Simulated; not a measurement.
SiS2 (rutile, P4_2/mnm) under volume change, the unnamed program at the HSE06 level (PAW), shape and atoms relaxed at each volume.

```tsv
V (Å³/atom)	E − E(relaxed) (meV/atom)	P (GPa)	gap on the k-mesh (eV)
15.946	31.0	7.51	0.39
16.472	…	…	…
16.998	2.6	1.72	0.65
17.523	0.0	0.00	0.88
18.049	1.9	-1.10	1.15
18.575	6.8	-1.77	1.44
19.101	…	…	…
```

### Question
Complete the blanks.

### Answer

- 19.101, E − E(relaxed) (meV/atom): 13.2
- 19.101, P (GPa): -2.12
- 19.101, gap on the k-mesh (eV): 1.72
- 16.472, E − E(relaxed) (meV/atom): 12.1
- 16.472, P (GPa): 4.18
- 16.472, gap on the k-mesh (eV): 0.49

### Question
What does a third-order Birch–Murnaghan fit give for V₀, B₀ and B′?

### Answer
V₀ = 17.53 Å³/atom, B₀ = 46.0 GPa, B′ = 12.7.

### Question
How does the gap respond to pressure near equilibrium?

### Answer
dE_g/d ln V ≈ 7.8 eV, so dE_g/dP = −(dE_g/d ln V)/B₀ ≈ -170 meV/GPa (for the gap sampled on this mesh).

The cell is a constructed one: a structure type filled with these elements; neither database checked (COD, Materials Project) lists it. COD files the formula under space group No. 72, 122, so this cell is another polymorph or a model. Whether it is the stable phase at ambient conditions was not checked. The HSE06 relaxation kept the symmetry of its start; its stability against distortions is not shown here.

Potentials: the later of the program's two PAW sets.
